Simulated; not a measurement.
# LuGaSi: what a change of hamiltonian.xc, basis.ecutwfc does

Level of theory: PBE, no spin polarisation, scalar-relativistic; plane waves to 420 eV (PAW set soft_2), k-mesh 9×9×8. These are the settings of the reference run.

Cell:

```
Lu Ga Si
1.0
     4.11255    0.00000    0.00000
    -2.05628    3.56157    0.00000
     0.00000    0.00000    3.85475
Lu Ga Si
1 1 1
Direct
  0.00000 0.00000 0.00000
  0.33333 0.66667 0.50000
  0.66667 0.33333 0.50000
```

The reference run of this cell is solved again as a single point with these keys changed:

| key | reference run | changed run |
| --- | --- | --- |
| hamiltonian.xc | pbe | pbesol |
| basis.ecutwfc | 420 | 550 eV |

Task: Does this change matter?

Result: 

```
            quantity  reference run  changed run
      pressure (GPa)            0.0         -3.7
largest force (eV/Å)           0.00         0.00
gap on the mesh (eV)           0.00         0.00
```

The Hamiltonian isn't the same, so energies aren't compared. It took 9 iterations from the trained starting density.

Caveats: a single point, atoms not relaxed again.

Run times: of two timed runs behind this (inputs of 3 atoms), the shorter needed 3.4 s of wall time and the longer 19 s, on 8 threads of Arm Neoverse V1. Among them: PBE cell relaxation, 19 s. The hosts were shared with other jobs. The program was a development build.
